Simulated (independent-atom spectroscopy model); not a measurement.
# X-ray reflectivity of GaN / Al / ZnSe / Ga₂O₃ / SrTiO₃

Simulated: specular X-ray reflectivity by Parratt recursion with Névot-Croce roughness and Henke factors; no beam divergence or background; θ is the grazing angle of incidence, not 2θ. Photon energy 8047.8 eV; layers from the top.

```
 layer  density (g/cm³)  thickness (nm)  roughness of its top (nm)
   GaN             5.29            4.49                       0.82
    Al             2.47            2.09                       0.12
  ZnSe             4.73            46.2                        0.6
 Ga₂O₃             5.01             9.3                       0.62
SrTiO₃             5.12       substrate                       0.53
```

(θ (°), log₁₀ R): (0.070, -0.01), (0.090, -0.01), (0.110, -0.01), (0.130, -0.01), (0.150, -0.01), (0.170, -0.01), (0.190, -0.02), (0.210, -0.02), (0.230, -0.03), (0.250, -0.04), (0.270, -0.06), (0.290, -0.19), (0.310, -0.60), (0.330, -0.87), (0.350, -1.52), (0.370, -1.33), (0.390, -1.52), (0.410, -1.58), (0.430, -1.56), (0.450, -1.58), (0.470, -1.70), (0.490, -1.69), (0.510, -1.64), (0.530, -1.78), (0.550, -1.86), (0.570, -1.78), (0.590, -1.85), (0.610, -2.02), (0.630, -2.00), (0.650, -1.99), (0.670, -2.13), (0.690, -2.25), (0.710, -2.24), (0.730, -2.30), (0.750, -2.45), (0.770, -2.55), (0.790, -2.61), (0.810, -2.70), (0.830, -2.81), (0.850, -2.97)

The reflectivity stays below one half from 0.31° on. Away from its ends the grid shows 4 minima deeper than 0.02 in log₁₀ R, and log₁₀ R is -3.0 at 0.85°. Above the critical angle this step would barely resolve the fastest fringes.
